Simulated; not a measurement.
**How far is this TiAl2C2 from the hull?**

All numbers below come from DFT PBE, scalar-relativistic, plane waves, PAW. Settings: cutoff 420 eV, Γ-centred meshes spaced at most about 0.3 Å⁻¹, and about 0.25 Å⁻¹ or finer for metals (2π included), Gaussian smearing. No spin polarisation.

Formation energies are uncorrected and refer to the elements' standard structures at the same level.

These are static total energies at zero pressure. Weakly bound directions are ill-defined at this level, which has no dispersion term (TiAl2C2 Cmmm). The reference form of C is held partly by dispersion forces, which this level lacks.

The competitors are the elements and 16 reference phases of this chemical system (from databases or known types, among them Al4C3, Ti2Al, Ti2AlC, Ti2C, Ti3Al, Ti3Al5, Ti3AlC, Ti3AlC2), relaxed at the same level; other known phases may be missing.

The candidate was reached from: random cell.

```yaml
crystal:
  lattice:
    - [1.30828, -2.22754, 0.00000]
    - [1.30828, 2.22754, 0.00000]
    - [0.00000, 0.00000, 13.96546]
  atoms:
    - { symbol: Ti, position: [0.00000, 0.00000, 0.50000] }
    - { symbol: Al, position: [0.50000, 0.50000, 0.67962] }
    - { symbol: Al, position: [0.50000, 0.50000, 0.32038] }
    - { symbol: C, position: [0.33333, 0.66666, 0.00000] }
    - { symbol: C, position: [0.66666, 0.33333, 0.00000] }
```

Problem. Is it stable, and against what?

Solution. Not stable. Its formation energy is 0.232 eV/atom. The lowest competing mixture at this composition is this:

```json
{"phase": "Al4C3", "space group": "R-3m (No. 166)", "source": "COD", "share of atoms": "0.5385", "ΔE_f (eV/atom)": "-0.089"}
{"phase": "TiAl3", "space group": "I4/mmm (No. 139)", "source": "Materials Project", "share of atoms": "0.1231", "ΔE_f (eV/atom)": "-0.396"}
{"phase": "TiC", "space group": "Fm-3m (No. 225)", "source": "textbook type", "share of atoms": "0.3385", "ΔE_f (eV/atom)": "-0.831"}
```

The mixture lies at -0.378 eV/atom, and the candidate lies 0.61 eV/atom above it. The candidate matches no cell in the subsets of the Crystallography Open Database and the Materials Project at hand. A phase this far over the hull is unlikely to be made. It holds C–C nets (shortest 1.49 Å).
